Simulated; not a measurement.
Computed properties of ZnSnO₃

ZnSnO₃:
```xyz
10
Lattice="2.6349 1.5212 4.6740 -2.6349 1.5212 4.6740 0.0000 -3.0425 4.6740" Properties=species:S:1:pos:R:3 pbc="T T T"
Zn     0.0000     0.0000    10.0456
Zn     0.0000     0.0000     3.0347
Sn     0.0000     0.0000    14.0016
Sn     0.0000     0.0000     6.9906
O     -1.0348     1.4656     6.0128
O      1.7866     0.1633     6.0128
O     -0.7519    -1.6289     6.0128
O      0.8482    -1.3579     8.3498
O      0.7519     1.4135     8.3498
O     -1.6001    -0.0556     8.3498
```

Space group R3c (No. 161); conventional cell a = b = 5.2697 Å, c = 14.0219 Å, α = β = 90.00°, γ = 120.00°.

Method: the unnamed program at the r²SCAN level (PAW). Structure relaxed to zero pressure with the same functional. Other levels are named where they apply.

Cell and energy:

- Volume per atom = 11.24 Å³
- Density = 6.86 g/cm³
- Formation energy from the elements (no fitted shifts) = -1.72 eV/atom

Electronic structure:

Band gap: 2.00 eV (direct)
Valence-band maximum: at Γ
Conduction-band minimum: at Γ
Electron effective mass: 0.22 mₑ (isotropic)
Electron effective mass with spin–orbit coupling: 0.22 mₑ (isotropic)
Hole effective mass, band 1 of 2 at the edge: 6.2 along x, 13 along z (mₑ)
Hole effective mass, band 2 of 2 at the edge: 0.92 along x, 13 along z (mₑ)
Hole effective mass with spin–orbit coupling: 1.6, 1.6, 11 mₑ (principal values)
HSE06 gap on the r²SCAN cell: 3.14 eV
Gap with spin–orbit coupling: 1.99 eV

Mechanics:

- Bulk modulus (Birch–Murnaghan fit): 191 GPa
- Pressure derivative B′: 4.4
- Elastic constants (relaxed ions, GPa): C11 = 335, C12 = 157, C13 = 128, C14 = 0.9, C33 = 272, C44 = 78.5
- Mechanical stability: stable (all eigenvalues of C positive)
- Hill bulk and shear moduli: 195 and 84.2 GPa
- Young's modulus: 221 GPa
- Poisson's ratio: 0.31
- Debye temperature from the elastic constants: 521 K
- Piezoelectric stress constants (proper, relaxed ions, C/m²): e15 = e24 = 0.46, e16 = e21 = -0.07, e22 = 0.07, e31 = e32 = 0.89, e33 = 0.57

Dielectric response:

- Electronic dielectric constant ε∞ (DFPT): 4.37 (xx = yy), 4.23 (zz)
- Static dielectric constant ε0 (ions relaxed, cell fixed): 12.6 (xx = yy), 22.3 (zz)
- Born charges (a third of the trace): Zn +2.32, Sn +4.24, O -2.19 e
- Largest static χ(2) component: 3.1 pm/V

Phonons:

- Highest zone-centre frequency (without LO–TO term): 700 cm^-1
- Zone-centre stability: no imaginary mode at Γ
- Dynamical stability on the path: stable (no imaginary branch)
- Zero-point energy: 64.3 meV/atom
- Vibrational entropy at 300 K: 20.0 J/(K·mol of atoms)

Charges:

- Bader charges = Zn +1.35, Sn +2.59, O -1.31 e

The cell was relaxed with r²SCAN under the symmetry of its start. Signs of piezoelectric constants follow the polarity of the cell as given. The references are the lowest solids computed at this level, not always the standard phases (solids in place of the gases). Scalar-relativistic: spin–orbit coupling is off unless named, which matters more the heavier the elements.

Potentials: the later of the program's two PAW sets.
